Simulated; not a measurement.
A sound run on InPt (R-3m), total moment held at 0.75 μB (DFT, PBE, PAW with the program's default frozen-core files, scalar-relativistic):

```yaml
crystal:
  lattice:
    - [1.5824430615, 0.9136239275, 4.3286344515]
    - [-1.5824430615, 0.9136239275, 4.3286344515]
    - [0.0, -1.8272478551, 4.3286344515]
  atoms:
    - { symbol: In, position: [0.5, 0.5, 0.5] }
    - { symbol: Pt, position: [0.0, 0.0, 0.0], spin: 0.75 }
magnetization:
  spin_polarized: true
  initial_magnetization: 0.75
  spin_locking: { lock_magnetization: hard }
kpoints:
  mp_grid: { grid: [11, 11, 11] }
scf:
  occupations: { method: fermi_dirac, width: 0.1 }
  lower_state_search: "off"
hamiltonian:
  xc: pbe
  pseudopotentials: { kind: paw }
output:
  forces: true
  stress: true
  eigenvalues: true
```

It converged in 9 iterations. Site moments (μB): In1 0.11, Pt2 0.43. Cell moment 0.75 μB. Pressure 1.78 GPa.

The input is then changed, output keys apart:

```diff
-  occupations: { method: fermi_dirac, width: 0.1 }
+  occupations: { method: gaussian, width: 1.0 }
+  max_iter: 80
```

Question: What happens?

Answer: The run converged. Free energy -18121.3288 eV against -18121.0836 eV (not comparable, since the functional, the files or the filling changed), cell moment 0.75 μB, pressure 2.85 GPa. These settings were drawn wide on purpose, so the numbers show their effect and aren't offered as converged values. The fault put in on purpose is a smearing of electronvolts; the log may name another complaint first.
```
Warning: output.stress: scf.convergence.dr2_threshold = 1e-7 eV (the SCF's general default) is looser than the 2e-10 eV advised for a printed stress (1e-10 eV for each atom of the cell: 2). What an SCF threshold leaves in a stress goes as its square root, and in the free energy as the threshold itself, and one threshold admits the most on a small cell: of the crystals measured, under no hybrid fun …
basis.fft_grid_basis auto: the FFT boxes are laid along the combinations [[1, 0, -1], [0, 1, -1], [0, 0, 1]] of the cell's own vectors, 3.165, 3.165 and 4.699 Å long. The dense box has 24×24×32 points. Along the cell's own vectors, as sized, it would have 32×32×32, 1.78 times as many. Of the 12 symmetry operations that the crystal satisfies within crystal.symmetry.tolerance (time reversal apart; o …
band count auto-derived: 22 (N_el = 31.0; filled up to band 16; 20 by the electrons, moments and atoms)
Engine: dft
Pseudopotentials: kind: paw
Pseudopotential: In, paw, valence charge 13, recommended cutoff 420 eV (normal), In.paw
Pseudopotential: Pt, paw, valence charge 18, recommended cutoff 420 eV (normal), Pt.paw
Functional definition: PBE
  parameter kappa = 0.804
  parameter beta = 0.06672455060314922
  exchange = pbe_x(kappa = kappa, mu = beta*pi^2/3)
  correlation = pbe_c(beta = beta)
Crystal: 2 atoms, lattice volume = 37.549 Å³
Basis set: ecut = 420 eV, 717 PW (Γ), FFT grids on a1−a3, a2−a3, a3, exchange–correlation on 48×48×64 points (8 copies of the dense FFT grid, shifted against one another)
Bands: 22, of which v1, the nominal top of the filled ones, is band 16 counted from 1 (15 counted from 0)
Symmetry: 12 space group operations
Space group: R-3m (ITA 166), of the structure as read, at distance tolerance 3.3e-5 Å
[...]
  E_smearing   = -0.497480  (= −TS)
  E_closure    = 0.000000  (closes the sum)
  Σ components = -18121.328800   (vs F -18121.328800, Δ=0.00e0)
--- Forces (eV/Å), atoms counted from 1 ---
  atom   1  In    -0.00000000    -0.00000000     0.00000000
  atom   2  Pt     0.00000000    -0.00000000    -0.00000000
  max |Σ_I F_I| component: 1.01e-28 eV/Å
--- Stress (GPa, compression-positive) ---
        3.279411       0.000000       0.000000
        0.000000       3.279411       0.000000
        0.000000       0.000000       1.978347
  P = ⅓ Tr σ = 2.8457 GPa (28.457 kbar)
--- Band table (eV; the first three rows and the last of 292) ---
  k-point 0 ↑: bands = ["-81.6900", "-36.0122", "-35.8954", "-35.8954", "1.9035", "1.9414", "1.9414", "2.2492", "2.2492", "6.1266", "11.9014", "13.5601", "13.5601", "14.4569", "14.4569", "15.3136", "19.5459", "26.9742", "26.9742", "27.8424", "29.2663", "31.7141"]
  k-point 1 ↑: bands = ["-81.6898", "-36.0116", "-35.9017", "-35.8971", "1.9154", "1.9475", "1.9765", "2.2276", "2.2468", "6.3229", "12.0173", "13.4378", "13.6799", "13.8922", "14.3919", "16.0231", "19.6419", "25.6224", "26.7215", "27.7217", "29.2073", "30.6979"]
  k-point 2 ↑: bands = ["-81.6892", "-36.0098", "-35.9183", "-35.9014", "1.8781", "2.0311", "2.0716", "2.1705", "2.2411", "6.9080", "12.2542", "13.0967", "13.3778", "14.0128", "14.2237", "16.9353", "20.0726", "23.0762", "26.1497", "27.4292", "28.1102", "30.0027"]
  k-point 145 ↓: bands = ["-81.4701", "-35.7860", "-35.6122", "-35.6076", "1.9856", "2.0250", "2.0414", "2.2885", "2.3164", "8.4114", "9.6811", "13.2605", "13.6592", "13.8578", "14.5179", "14.5338", "26.2431", "27.5465", "27.6509", "28.6048", "29.9382", "30.6741"]
```

Run times: of two timed runs behind this (inputs of 2 atoms), the shorter took 13 s of wall time and the longer 14 s, on one thread of Arm Neoverse V1. Launch command: `dft run input.yaml --threads 1 --pin off --max-ram 3072MiB --backend cpu --events-out ev --progress --plain --runs-dir out`. The hosts were shared with other jobs. The program was a development build.
